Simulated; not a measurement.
A starting guess for SiO2:

```xyz
6
Lattice="3.1924 0.0000 0.0000 0.0000 3.1924 0.0000 0.0000 0.0000 4.5936" Properties=species:S:1:pos:R:3 pbc="T T T"
Si     0.0000     0.0000     0.0000
Si     1.5962     1.5962     2.2968
O      0.0000     1.5962     0.9339
O      0.0000     1.5962     3.2307
O      1.5962     0.0000     1.3629
O      1.5962     0.0000     3.6597
```

Problem. What pressure and largest force component does plane-wave PAW PBE find here?

Solution. 4.7 GPa and 2.37 eV/Å.

Problem. Cell and atoms are relaxed under the start's symmetry. What changes?

Solution. The volume grows by 65.1 % and the energy changes by -788 meV/atom; space group P4_2/nmc. The crystal comes apart into SiO2 sheets stacked along c, with each Si bonded to four O. PBE lacks the long-range dispersion that would draw such sheets together, so their spacing, and with it the volume, is only loosely determined. Structure at the end of this first relaxation, on a coarse k-mesh:
```xyz
6
Lattice="2.8366 0.0000 0.0000 0.0000 2.8366 0.0000 0.0000 0.0000 9.6066" Properties=species:S:1:pos:R:3 pbc="T T T"
Si     0.0000     0.0000     0.0000
Si     1.4183     1.4183     4.8033
O      0.0000     1.4183     0.8570
O      0.0000     1.4183     5.6604
O      1.4183     0.0000     3.9463
O      1.4183     0.0000     8.7496
```

The cell is a constructed one: a structure type filled with these elements; neither database checked (COD, Materials Project) lists it. It is not the phase usual at ambient conditions (quartz, space group No. 152 or 154). The PBE relaxation kept the symmetry of its start; its stability against distortions is not shown here.

Potentials: the earlier of the program's two PAW sets.
